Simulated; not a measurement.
The following input was run with an electronic-structure code.

```yaml
crystal:
  lattice:
    - [4.8125868747, 0.0, 0.0]
    - [-2.4062934374, 4.1678224914, 0.0]
    - [0.0, 0.0, 11.7883821859]
  atoms:
    - { symbol: K, position: [0.0, 0.0, 0.0] }
    - { symbol: Br, position: [0.0, 0.0, 0.5] }
    - { symbol: K, position: [0.3333333333, 0.6666666667, 0.3333333333] }
    - { symbol: Br, position: [0.6666666667, 0.3333333333, 0.1666666667] }
    - { symbol: Rb, position: [0.6666666667, 0.3333333333, 0.6666666667] }
    - { symbol: Br, position: [0.3333333333, 0.6666666667, 0.8333333333] }
basis:
  ecutwfc: 420
kpoints:
  mp_grid: { grid: [9, 9, 4] }
hamiltonian:
  xc: pbe
scf:
  occupations: { method: gaussian, width: 0.02 }
output:
  forces: true
  stress: true
  eigenvalues: true
  populations: true
relax:
  adjacent_minimum: "off"
  f_tol: 0.01
  max_steps: 45
  cell: { stress_tol: 0.05 }
```

Command:
```bash
dft run input.yaml --threads 2 --pin off --max-ram 5120MiB --backend cpu --events-out ev --progress --plain --runs-dir out
```

Theory: DFT PBE, scalar-relativistic, plane waves, PAW.

Part of what the program printed, abridged (final results; tables in files aren't shown):

```
SCF 4 converged in 5 iterations: F = -14703.065498 eV  dr2 = 2.86e-11
SCF converged after 5 iterations
Free energy (F): -14703.065498 eV
Harris-Foulkes:  -14703.065498 eV  (|F-HF|=3.09e-11)
Internal energy: -14703.065498 eV  (E = F + TS)
E sigma→0 (E₀):  -14703.065498 eV
Fermi energy:    2.898412 eV
--- Per-component energies (eV) ---
  E_band       = -393.015305
  E_kinetic    = 1102.407683
  E_local      = -2554.249575  (includes V_loc(G=0)·N_el)
  E_nonlocal   = 408.778560
  E_hartree    = 779.714213
  E_xc         = -1196.759047
  E_vxc        = -780.231146  (∫ρ·V_xc dr)
  E_paw        = -10921.269920  (= ΣΔE_a)
  E_vpaw       = -129.149298  (= ΣTr[D̂ρ^β])
  E_aug_tail   = -0.000008  (compensation charges beyond the density's cutoff)
  E_ewald      = -2321.687403
  E_smearing   =  0.000000  (= −TS)
--- Forces (eV/Å), atoms counted from 1 ---
  atom   1  K      0.00000000     0.00000000    -0.00034232
  atom   2  Br     0.00000000     0.00000000    -0.00160874
  atom   3  K      0.00000000     0.00000000     0.00034232
  atom   4  Br     0.00000000     0.00000000     0.00000000
  atom   5  Rb     0.00000000     0.00000000     0.00000000
  atom   6  Br     0.00000000     0.00000000     0.00160874
--- Stress (GPa, compression-positive) ---
       -0.012815       0.000000       0.000000
        0.000000      -0.012815       0.000000
        0.000000       0.000000      -0.005938
  P = ⅓ Tr σ = -0.0105 GPa (-0.105 kbar)
--- Band table (eV; the first three rows and the last of 43) ---
  k-point 0: bands = ["-27.1272", "-27.1250", "-23.8026", "-11.5471", "-11.4944", "-11.4270", "-10.6040", "-10.6040", "-10.6010", "-10.6010", "-10.5469", "-10.4402", "-7.8768", "-7.8768", "-7.8389", "-0.0566", "-0.0175", "0.5341", "0.5341", "0.5437", "0.5437", "0.7652", "0.7652", "0.7734", "5.0234", "6.7503", "6.8459", "7.7857", "8.2296", "8.2296"]
  k-point 1: bands = ["-27.1272", "-27.1250", "-23.8026", "-11.5514", "-11.4842", "-11.4331", "-10.6040", "-10.6040", "-10.6010", "-10.6010", "-10.5459", "-10.4410", "-7.8768", "-7.8768", "-7.8389", "-0.1913", "0.1926", "0.4872", "0.4872", "0.6114", "0.6114", "0.6849", "0.7441", "0.7441", "5.1916", "6.2318", "7.1711", "7.7708", "8.3054", "8.3054"]
  k-point 2: bands = ["-27.1272", "-27.1250", "-23.8026", "-11.5548", "-11.4719", "-11.4422", "-10.6040", "-10.6040", "-10.6010", "-10.6010", "-10.5448", "-10.4419", "-7.8768", "-7.8768", "-7.8389", "-0.2444", "0.4140", "0.4688", "0.4688", "0.5039", "0.6801", "0.6801", "0.6935", "0.6935", "5.6000", "5.6801", "7.2923", "7.7610", "8.3226", "8.4735"]
  k-point 42: bands = ["-27.1235", "-27.1235", "-23.7957", "-11.4816", "-11.4497", "-11.4497", "-10.6347", "-10.6347", "-10.6335", "-10.5535", "-10.5535", "-10.4812", "-7.9342", "-7.9342", "-7.9133", "0.0655", "0.0674", "0.0674", "0.2990", "0.2990", "0.3553", "0.4450", "0.4450", "0.4707", "7.7352", "7.7352", "7.9170", "8.1226", "8.1226", "8.2454"]
--- Relaxed structure (3 steps of the walk, 3 accepted, 1 SCFs on fresh bases) ---
  F+E_penalty+E_count = -14703.06549836 eV   max|allowed force component| = 1.609e-3 eV/Å   (the final SCF, on the basis selected at the relaxed cell)
  cell:  # Å, volume = 237.0202 Å³
    - [4.81509811, 0.0, 0.0]
    - [-2.40754905, 4.16999729, 0.0]
    - [0.0, 0.0, 11.80441425]
  atoms:
    - { symbol: K, position: [0.0, 0.0, 0.00504092] }
    - { symbol: Br, position: [0.0, 0.0, 0.48974405] }
    - { symbol: K, position: [0.33333333, 0.66666666, 0.32829241] }
    - { symbol: Br, position: [0.66666666, 0.33333333, 0.16666666] }
    - { symbol: Rb, position: [0.66666666, 0.33333333, 0.66666666] }
    - { symbol: Br, position: [0.33333333, 0.66666666, 0.84358928] }
--- Löwdin populations: 6 sites ---
  site symbol q [e]
     0      K      8.2844
     1     Br      7.6719
     2      K      8.2844
     3     Br      7.6687
     4     Rb      8.2662
     5     Br      7.6719
  spilling = 0.003179 (of n_electrons = 48.000000)
```

The relaxation met its thresholds.

Time: 68 s on 2 threads of Arm Neoverse N1, with other jobs on the host, peak memory 0.61 GiB.